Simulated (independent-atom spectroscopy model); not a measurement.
Simulated survey. Each area is atoms × Dirac-Hartree-Slater cross section × dipole angular factor (unpolarised light) × TPP-2M mean free path, with flat transmission and tabulated elemental binding energies, so there are no chemical shifts. The TPP-2M gap parameter is set to 0, which shortens the paths if the solid is an insulator. Listed are full shells bound by more than 14 eV, with kinetic energy above 150 eV and area above 1 % of the strongest (a doublet is listed only if both partners pass the cuts on binding and kinetic energy, and then whole if its stronger partner passes 1 %); Auger lines and the 2s levels of N, O and F are left out, and shallow levels are bands in real solids. Conditions: photon energy 1486.7 eV, 54.7° between source and analyser; density 5.14 g/cm³.

Q: Which composition gives this spectrum?

| binding energy (eV) | relative intensity |
| --- | --- |
| 30.5 | 1.2 |
| 63.5 | 2.6 |
| 75.1 | 19.6 |
| 77.3 | 10.2 |
| 122.5 | 11.3 |
| 532.0 | 26.0 |
| 932.7 | 100.0 |
| 952.3 | 50.4 |
| 1070.8 | 21.5 |
| 1096.7 | 26.6 |

In this model the signal per atom, relative to the largest, is 0.431 for the peak at 1070.8, 1.00 for the peak at 932.7, 0.260 for the peak at 532.0.

A. Na₃Cu₂O₄
B. NaCu₂O₂
C. Na₄CuO₃
D. Na₂CuO₂

A: B. Assignments: 30.5 Na 2p, 63.5 Na 2s, 75.1 Cu 3p3/2, 77.3 Cu 3p1/2, 122.5 Cu 3s, 532.0 O 1s, 932.7 Cu 2p3/2, 952.3 Cu 2p1/2, 1070.8 Na 1s, 1096.7 Cu 2s. Intensity over signal per atom gives Na 21.5/0.431 ≈ 50, Cu 100.0/1.00 ≈ 100, O 26.0/0.260 ≈ 100, in the ratio 1 : 2 : 2.
